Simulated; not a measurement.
LiTaO$_{3}$:
```
CELL_PARAMETERS angstrom
      2.56838     1.48286     4.60019
     -2.56838     1.48286     4.60019
      0.00000    -2.96571     4.60019
ATOMIC_POSITIONS crystal
  Li 0.28272 0.28272 0.28272
  Li 0.78272 0.78272 0.78272
  Ta 0.99972 0.99972 0.99972
  Ta 0.49972 0.49972 0.49972
  O  0.61569 0.22495 0.86511
  O  0.22495 0.86511 0.61569
  O  0.86511 0.61569 0.22495
  O  0.11569 0.36511 0.72495
  O  0.72495 0.11569 0.36511
  O  0.36511 0.72495 0.11569
```

Relaxed with r²SCAN.

Give the Bader charges and basin volumes of the independent atoms, plane-wave PAW r²SCAN.



```csv
atom,Bader charge (e),Bader volume (Å³)
Li1,+0.91,3.1
Ta3,+3.04,9.0
O5,-1.32,13.5
```

Space group R3c. The r²SCAN relaxation kept the symmetry of its start. The run is not spin-polarised. Spin–orbit coupling is left out wherever it is not named.

Potentials: the later of the program's two PAW sets.
